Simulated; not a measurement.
EuO (rock salt, Fm-3m) under volume change, the unnamed program at the PBEsol level (PAW), scaled uniformly.

| V (Å³/atom) | E − E(relaxed) (meV/atom) | P (GPa) |
|---|---|---|
| 13.949 | 50.3 | 12.93 |
| 14.408 | ? | ? |
| 14.868 | ? | ? |
| 15.328 | 0.0 | 0.01 |
| 15.788 | 4.6 | -3.14 |
| 16.248 | 17.6 | -5.82 |
| 16.708 | 37.3 | -7.89 |

Question: Complete the blanks.

Answer: 
- 14.408, E − E(relaxed) (meV/atom): 21.0
- 14.408, P (GPa): 7.69
- 14.868, E − E(relaxed) (meV/atom): 5.0
- 14.868, P (GPa): 3.55

Question: What does a third-order Birch–Murnaghan fit give for V₀, B₀ and B′?

Answer: V₀ = 15.32 Å³/atom, B₀ = 111 GPa, B′ = 4.6.

Symmetry was held in the PBEsol relaxation. Spin order of the final state: ferromagnetic, chosen from 3 collinear starts compared on coarse meshes (ties went to the first, and starts can fall back to one state), not a proven ground state. Textbook magnetic order: ferromagnetic. The 4f shell is in the valence, and the state reached may lie above the lowest one. No Hubbard U is applied, and EuO comes out metallic here, with a moment of 6.92 μB per formula unit at the relaxed volume; real EuO is a ferromagnetic semiconductor with a half-filled 4f shell, so the volume and stiffness belong to this metallic state. Spin–orbit coupling is left out wherever it is not named.

Potentials: the later of the program's two PAW sets.
